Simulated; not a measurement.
Input:

Input:
```yaml
crystal:
  lattice:
    - [7.7096454084, 2.6946528974, 0.0]
    - [-7.7096454084, 2.6946528974, 0.0]
    - [-0.0829948811, 0.0, 15.3519243635]
  atoms:
    - { symbol: Hf, position: [0.877672753, 0.0437421653, 0.8080838374] }
    - { symbol: Hf, position: [0.122327247, 0.9562578347, 0.1919161626] }
    - { symbol: Hf, position: [0.0437421653, 0.877672753, 0.6919161626] }
    - { symbol: Hf, position: [0.9562578347, 0.122327247, 0.3080838374] }
    - { symbol: Hf, position: [0.5764032191, 0.4605848575, 0.8333214663] }
    - { symbol: Hf, position: [0.4235967809, 0.5394151425, 0.1666785337] }
    - { symbol: Hf, position: [0.4605848575, 0.5764032191, 0.6666785337] }
    - { symbol: Hf, position: [0.5394151425, 0.4235967809, 0.3333214663] }
    - { symbol: Hf, position: [0.9497916358, 0.4713275292, 0.9051693283] }
    - { symbol: Hf, position: [0.0502083642, 0.5286724708, 0.0948306717] }
    - { symbol: Hf, position: [0.4713275292, 0.9497916358, 0.5948306717] }
    - { symbol: Hf, position: [0.5286724708, 0.0502083642, 0.4051693283] }
    - { symbol: Hf, position: [0.5684965864, 0.8786282566, 0.989461634] }
    - { symbol: Hf, position: [0.4315034136, 0.1213717434, 0.010538366] }
    - { symbol: Hf, position: [0.8786282566, 0.5684965864, 0.510538366] }
    - { symbol: Hf, position: [0.1213717434, 0.4315034136, 0.489461634] }
    - { symbol: Hf, position: [0.8022657013, 0.7034744595, 0.0166542016] }
    - { symbol: Hf, position: [0.1977342987, 0.2965255405, 0.9833457984] }
    - { symbol: Hf, position: [0.7034744595, 0.8022657013, 0.4833457984] }
    - { symbol: Hf, position: [0.2965255405, 0.1977342987, 0.5166542016] }
    - { symbol: Hf, position: [0.998816551, 0.531485092, 0.3014571558] }
    - { symbol: Hf, position: [0.001183449, 0.468514908, 0.6985428442] }
    - { symbol: Hf, position: [0.531485092, 0.998816551, 0.1985428442] }
    - { symbol: Hf, position: [0.468514908, 0.001183449, 0.8014571558] }
    - { symbol: As, position: [0.6660164616, 0.4217177191, 0.1675646618] }
    - { symbol: As, position: [0.3339835384, 0.5782822809, 0.8324353382] }
    - { symbol: As, position: [0.4217177191, 0.6660164616, 0.3324353382] }
    - { symbol: As, position: [0.5782822809, 0.3339835384, 0.6675646618] }
    - { symbol: As, position: [0.1050658697, 0.9371914925, 0.8718239298] }
    - { symbol: As, position: [0.8949341303, 0.0628085075, 0.1281760702] }
    - { symbol: As, position: [0.9371914925, 0.1050658697, 0.6281760702] }
    - { symbol: As, position: [0.0628085075, 0.8949341303, 0.3718239298] }
kpoints:
  mp_grid: { grid: [8, 8, 3] }
hamiltonian:
  xc: r2scan
  pseudopotentials: { kind: paw }
scf:
  occupations: { method: gaussian, width: 0.05 }
relax:
  f_tol: 0.01
  max_steps: 60
  cell: { stress_tol: 0.015 }
output: { eigenvalues: true }
```

Output (shortened):

```
Pseudopotential: Hf, paw, valence charge 26
Pseudopotential: As, paw, valence charge 15
Functional definition: r2SCAN
Crystal: 32 atoms, lattice volume = 637.867 Å³
Basis set: ecut = 500 eV, 16201 PW (Γ), exchange–correlation on 240×240×480 points (64 copies of the dense FFT grid, shifted against one another)
Bands: 447, of which v1, the nominal top of the filled ones, is band 372 counted from 1 (371 counted from 0)
Symmetry: 4 space group operations
Space group: C2/c (ITA 15), of the structure as read, at distance tolerance 8.6e-5 Å
k-points: 57 of 192
SCF 1 converged in 12 iterations: F = -416533.160196 eV  dr2 = 3.84e-8
relax step   1: F+E_penalty+E_count = -416533.16019606 eV  Δ(F+E_penalty+E_count) = +0.000e0 eV  max|allowed force component| = 9.417e-3 eV/Å  Δτ_max = 0.0000 Å  P = -0.018 GPa  Ω = 637.867 Å³  (12 SCF iters, dr2 threshold 1.00e-7 eV, accepted)
Crystal: 32 atoms, lattice volume = 637.503 Å³
SCF 2 converged in 10 iterations: F = -416533.159760 eV  dr2 = 9.82e-10
relax step   2: F+E_penalty+E_count = -416533.15975964 eV  Δ(F+E_penalty+E_count) = +4.364e-4 eV  max|allowed force component| = 2.375e-2 eV/Å  Δτ_max = 0.0040 Å  P = +0.059 GPa  Ω = 637.503 Å³  energy of the carried Pulay correction = +4.179e-5 eV  (10 SCF …
Crystal: 32 atoms, lattice volume = 637.780 Å³
SCF 3 converged in 13 iterations: F = -416533.160351 eV  dr2 = 3.96e-12
relax step   3: F+E_penalty+E_count = -416533.16035132 eV  Δ(F+E_penalty+E_count) = -1.553e-4 eV  max|allowed force component| = 7.277e-4 eV/Å  Δτ_max = 0.0014 Å  P = +0.000 GPa  Ω = 637.780 Å³  energy of the carried Pulay correction = +9.954e-6 eV  (13 SCF iters, accepted)
Crystal: 32 atoms, lattice volume = 637.780 Å³
SCF 4 converged in 5 iterations: F = -416533.160339 eV  dr2 = 5.52e-12
relax step   4: F+E_penalty+E_count = -416533.16033920 eV  Δ(F+E_penalty+E_count) = +1.213e-5 eV  max|allowed force component| = 7.278e-4 eV/Å  Δτ_max = 0.0000 Å  P = +0.000 GPa  Ω = 637.780 Å³  stress off target by 7.05e-4 GPa  SCF on the basis re-selected …
SCF converged after 5 iterations
Stability not checked: this state was not tested for a lower state beside it, because too few of the mixer's solves of this state at the end of the SCF gave a …
Free energy (F): -416533.160339 eV
Harris-Foulkes:  -416533.160339 eV  (|F-HF|=1.16e-10)
Internal energy: -416533.139996 eV  (E = F + TS)
E sigma→0 (E₀):  -416533.150168 eV
Entropy (-TS):   -0.020343 eV (-0.636 meV/atom)
Fermi energy:    19.809428 eV
--- Per-component energies (eV) ---
  E_band       = -373.056204
  E_kinetic    = 11028.750239
  E_local      = -130659.122281  (includes V_loc(G=0)·N_el)
  E_nonlocal   = -35328.297312
  E_hartree    = 63033.273731
  E_xc         = -7407.459246
  E_vxc        = -7733.844556  (∫ρ·V_xc dr)
  E_paw        = -181633.249332  (= ΣΔE_a)
  E_vpaw       = 35870.278005  (= ΣTr[D̂ρ^β])
  E_aug_tail   = -0.000070  (compensation charges beyond the density's cutoff)
  E_vtau       = 382.632278  (kinetic-family band-sum trace: ∫τ·v_τ [+ j·A + Jᵃ·Aᵃ] dr)
  E_ewald      = -135563.092987
  E_core_change = -3.942738  (= ΣΔE_core)
  E_smearing   = -0.020343  (= −TS)
  E_closure    =  0.000000  (closes the sum)
  Σ components = -416533.160339   (vs F -416533.160339, Δ=0.00e0)
--- Forces (eV/Å), atoms counted from 1 ---
  atom   1  Hf    -0.00001194     0.00014186    -0.00027701
  atom   2  Hf     0.00001194    -0.00014186     0.00027701
  atom   3  Hf     0.00001194     0.00014186     0.00027701
  atom   4  Hf    -0.00001194    -0.00014186    -0.00027701
  atom   5  Hf     0.00010506    -0.00001666     0.00017158
  atom   6  Hf    -0.00010506     0.00001666    -0.00017158
  atom   7  Hf    -0.00010506    -0.00001666    -0.00017158
  atom   8  Hf     0.00010506     0.00001666     0.00017158
  atom   9  Hf     0.00001726     0.00026666     0.00023749
  atom  10  Hf    -0.00001726    -0.00026666    -0.00023749
  atom  11  Hf    -0.00001726     0.00026666    -0.00023749
  atom  12  Hf     0.00001726    -0.00026666     0.00023749
  atom  13  Hf     0.00008274     0.00049794     0.00041626
  atom  14  Hf    -0.00008274    -0.00049794    -0.00041626
  atom  15  Hf    -0.00008274     0.00049794    -0.00041626
  atom  16  Hf     0.00008274    -0.00049794     0.00041626
  atom  17  Hf    -0.00023240     0.00002814    -0.00054770
  atom  18  Hf     0.00023240    -0.00002814     0.00054770
  atom  19  Hf     0.00023240     0.00002814     0.00054770
  atom  20  Hf    -0.00023240    -0.00002814    -0.00054770
  atom  21  Hf     0.00019962    -0.00068882    -0.00026466
  atom  22  Hf    -0.00019962     0.00068882     0.00026466
  atom  23  Hf    -0.00019962    -0.00068882     0.00026466
  atom  24  Hf     0.00019962     0.00068882    -0.00026466
  atom  25  As    -0.00031543     0.00072778     0.00065534
  atom  26  As     0.00031543    -0.00072778    -0.00065534
  atom  27  As     0.00031543     0.00072778    -0.00065534
  atom  28  As    -0.00031543    -0.00072778     0.00065534
  atom  29  As    -0.00067351    -0.00002476     0.00029288
  atom  30  As     0.00067351     0.00002476    -0.00029288
  atom  31  As     0.00067351    -0.00002476    -0.00029288
  atom  32  As    -0.00067351     0.00002476     0.00029288
  max |Σ_I F_I| component: 4.88e-19 eV/Å
--- Stress (GPa, compression-positive) ---
       -0.000030       0.000000       0.000657
        0.000000      -0.000026       0.000000
        0.000657       0.000000       0.000116
  P = ⅓ Tr σ = 0.0000 GPa (0.000 kbar)
--- Band table (eV; the first three rows and the last of 57) ---
  k-point 0: bands = ["-44.0147", "-44.0145", "-43.9992", "-43.9992", "-43.9640", "-43.9636", "-43.9519", "-43.9514", "-43.7307", "-43.7282", "-43.7024", "-43.6988", "-43.6912", "-43.6911", "-43.6665", "-43.6664", "-43.6228", "-43.6210", "-43.6196", …
  k-point 1: bands = ["-44.0146", "-44.0146", "-43.9992", "-43.9992", "-43.9639", "-43.9637", "-43.9517", "-43.9515", "-43.7302", "-43.7289", "-43.7014", "-43.6997", "-43.6912", "-43.6911", "-43.6664", "-43.6664", "-43.6225", "-43.6216", "-43.6192", …
  k-point 2: bands = ["-44.0145", "-44.0144", "-43.9993", "-43.9992", "-43.9641", "-43.9638", "-43.9519", "-43.9514", "-43.7299", "-43.7276", "-43.7024", "-43.6993", "-43.6907", "-43.6904", "-43.6667", "-43.6663", "-43.6223", "-43.6207", "-43.6190", …
  k-point 56: bands = ["-44.0142", "-44.0141", "-43.9996", "-43.9996", "-43.9640", "-43.9638", "-43.9518", "-43.9515", "-43.7297", "-43.7284", "-43.7014", "-43.6997", "-43.6878", "-43.6878", "-43.6722", "-43.6722", "-43.6219", "-43.6213", "-43.6173", …
--- Relaxed structure (3 steps of the walk, 2 accepted, 1 SCFs on fresh bases) ---
  F+E_penalty+E_count = -416533.16033920 eV   max|allowed force component| = 7.278e-4 eV/Å   (the final SCF, on the basis selected at the relaxed cell)
  cell:  # Å, volume = 637.7800 Å³
    - [7.709811998560598, 2.6942542008677335, -0.001177485592262255]
    - [-7.709811998560598, 2.6942542008677335, 0.001177485592262255]
    - [-0.08534135683575589, 0.0, 15.351786798914633]
  atoms:
    - { symbol: Hf, position: [0.8774769215573872, 0.04360362662770239, 0.8080400087249574] }
    - { symbol: Hf, position: [0.12252307844261247, 0.9563963733722974, 0.1919599912750425] }
    - { symbol: Hf, position: [0.04360362662770242, 0.8774769215573873, 0.6919599912750425] }
    - { symbol: Hf, position: [0.9563963733722974, 0.12252307844261245, 0.30804000872495746] }
    - { symbol: Hf, position: [0.576238759215725, 0.4604761731401785, 0.8333264442897831] }
    - { symbol: Hf, position: [0.42376124078427485, 0.5395238268598211, 0.1666735557102168] }
    - { symbol: Hf, position: [0.4604761731401785, 0.576238759215725, 0.6666735557102167] }
    - { symbol: Hf, position: [0.5395238268598211, 0.4237612407842749, 0.3333264442897832] }
    - { symbol: Hf, position: [0.949607120559632, 0.47126784083956785, 0.9052208440300269] }
    - { symbol: Hf, position: [0.050392879440367716, 0.5287321591604319, 0.09477915596997306] }
    - { symbol: Hf, position: [0.47126784083956785, 0.9496071205596321, 0.594779155969973] }
    - { symbol: Hf, position: [0.5287321591604319, 0.05039287944036768, 0.40522084403002695] }
    - { symbol: Hf, position: [0.5685329309909656, 0.878757540579172, 0.9893862951630485] }
    - { symbol: Hf, position: [0.43146706900903425, 0.12124245942082765, 0.010613704836951315] }
    - { symbol: Hf, position: [0.8787575405791721, 0.5685329309909655, 0.5106137048369512] }
    - { symbol: Hf, position: [0.12124245942082766, 0.43146706900903425, 0.4893862951630486] }
    - { symbol: Hf, position: [0.8022254455821471, 0.703314217071566, 0.01667979074986292] }
    - { symbol: Hf, position: [0.19777455441785277, 0.2966857829284337, 0.9833202092501371] }
    - { symbol: Hf, position: [0.703314217071566, 0.8022254455821471, 0.4833202092501371] }
    - { symbol: Hf, position: [0.2966857829284337, 0.19777455441785277, 0.5166797907498628] }
    - { symbol: Hf, position: [0.9987600153112749, 0.5314434411676273, 0.301519143485381] }
    - { symbol: Hf, position: [0.0012399846887251416, 0.46855655883237285, 0.698480856514619] }
    - { symbol: Hf, position: [0.5314434411676274, 0.9987600153112748, 0.19848085651461897] }
    - { symbol: Hf, position: [0.4685565588323728, 0.0012399846887251416, 0.801519143485381] }
    - { symbol: As, position: [0.6662099268682885, 0.42183324765614927, 0.1676023699627845] }
    - { symbol: As, position: [0.3337900731317113, 0.5781667523438504, 0.8323976300372155] }
    - { symbol: As, position: [0.42183324765614927, 0.6662099268682885, 0.3323976300372154] }
    - { symbol: As, position: [0.5781667523438504, 0.3337900731317112, 0.6676023699627844] }
    - { symbol: As, position: [0.10496520854841848, 0.937150752268844, 0.8718656883504748] }
    - { symbol: As, position: [0.8950347914515812, 0.06284924773115565, 0.1281343116495251] }
    - { symbol: As, position: [0.937150752268844, 0.1049652085484184, 0.628134311649525] }
    - { symbol: As, position: [0.06284924773115559, 0.8950347914515813, 0.3718656883504749] }
```

Cost: around 2.2 core-hours (rough) on shared cores.

The first step of the workflow began from a Materials Project structure, measured or hypothetical; the Crystallography Open Database files this formula in space group No. 15, but the cells were not matched. Whether it is the stable phase at ambient conditions was not checked. Symmetry was held in the r²SCAN relaxation; its stability against distortions is not shown here. The run is not spin-polarised. Spin–orbit coupling is left out wherever it is not named.

Potentials: the later of the program's two PAW sets.

The program is a plane-wave DFT code.
